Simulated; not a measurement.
## How far is this Al4N from the hull?

Computed with DFT PBE, scalar-relativistic, plane waves, PAW. All cells share a 420 eV cutoff and Γ-centred k meshes spaced at most about 0.3 Å⁻¹ (about 0.25 or finer for metals, 2π included). No spin polarisation.

The zero of energy is the elements' standard structures at the same level (N₂ as a molecule); no fitted shifts are applied.

All energies are static (0 K, no zero-point motion).

The competitors are the elements and 1 reference phase of this chemical system (from databases or known types: AlN), relaxed at the same level; other known phases may be missing.

The candidate was reached from: ordered vacancies on the anion sites of antifluorite.

```cif
data_structure
_symmetry_space_group_name_H-M 'R-3m:H'
_symmetry_Int_Tables_number 166
_cell_length_a 2.9098
_cell_length_b 2.9098
_cell_length_c 27.6280
_cell_angle_alpha 90.000
_cell_angle_beta 90.000
_cell_angle_gamma 120.000
_cell_volume 202.58
loop_
_atom_site_label
_atom_site_type_symbol
_atom_site_symmetry_multiplicity
_atom_site_Wyckoff_symbol
_atom_site_fract_x
_atom_site_fract_y
_atom_site_fract_z
_atom_site_occupancy
Al1 Al 6 c 0.33333 0.66667 0.28932 1
Al2 Al 6 c 0.00000 0.00000 0.12640 1
N1 N 3 a 0.00000 0.00000 0.00000 1
```

**Question.** Into what would it decompose?

**Answer.** Its formation energy is -0.229 eV/atom. The lowest competing mixture at this composition is this:

```csv
phase,space group,source,share of atoms,ΔE_f (eV/atom)
Al,-,element,0.6000,0.000
AlN,P6_3mc (No. 186),COD,0.4000,-1.368
```

The mixture lies at -0.547 eV/atom, and the candidate lies 0.32 eV/atom above it. The candidate matches no cell in the subsets of the Crystallography Open Database and the Materials Project at hand. The margin is far too high for a likely synthesis.
